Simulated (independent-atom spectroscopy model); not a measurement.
Model calculation of the specular X-ray reflectivity by Parratt recursion with Névot-Croce roughness and Henke factors; no beam divergence or background; θ is the grazing angle of incidence, not 2θ. Photon energy 8047.8 eV (λ = 1.5406 Å).

**Question.** A film of Ga₂O₃ lies on InP (density 4.81 g/cm³, roughness 0.14 nm). What thickness, density and surface roughness give this curve?

(θ (°), log₁₀ R): (0.090, -0.01), (0.130, -0.01), (0.170, -0.01), (0.210, -0.02), (0.250, -0.02), (0.290, -0.05), (0.330, -0.40), (0.370, -1.17), (0.410, -1.23), (0.450, -1.59), (0.490, -1.94), (0.530, -1.95), (0.570, -2.06), (0.610, -2.36), (0.650, -2.58), (0.690, -2.56), (0.730, -2.61), (0.770, -2.84), (0.810, -3.10), (0.850, -3.10), (0.890, -3.07), (0.930, -3.21), (0.970, -3.49), (1.010, -3.60), (1.050, -3.51), (1.090, -3.54), (1.130, -3.77), (1.170, -4.04), (1.210, -4.00), (1.250, -3.91), (1.290, -4.01), (1.330, -4.31), (1.370, -4.50), (1.410, -4.35), (1.450, -4.30), (1.490, -4.49), (1.530, -4.86), (1.570, -4.89), (1.610, -4.68), (1.650, -4.70), (1.690, -4.98), (1.730, -5.41), (1.770, -5.21), (1.810, -5.01), (1.850, -5.11), (1.890, -5.53), (1.930, -5.92), (1.970, -5.50), (2.010, -5.35), (2.050, -5.54), (2.090, -6.18), (2.130, -6.29), (2.170, -5.77), (2.210, -5.70), (2.250, -6.01), (2.290, -7.07), (2.330, -6.49), (2.370, -6.03), (2.410, -6.05), (2.450, -6.52)

**Answer.** The curve was made with thickness 23.1 nm, density 5.31 g/cm³ and roughness 0.6 nm. In a fit the fringe spacing fixes the thickness, the fringe contrast, and the critical angle where the film's is the higher one, the density, and the decay at high angle the roughness. Three successive clear minima on this grid, from 1.93° to 2.29°, give λ/(2Δsin θ) ≈ 25 nm without a refraction correction.
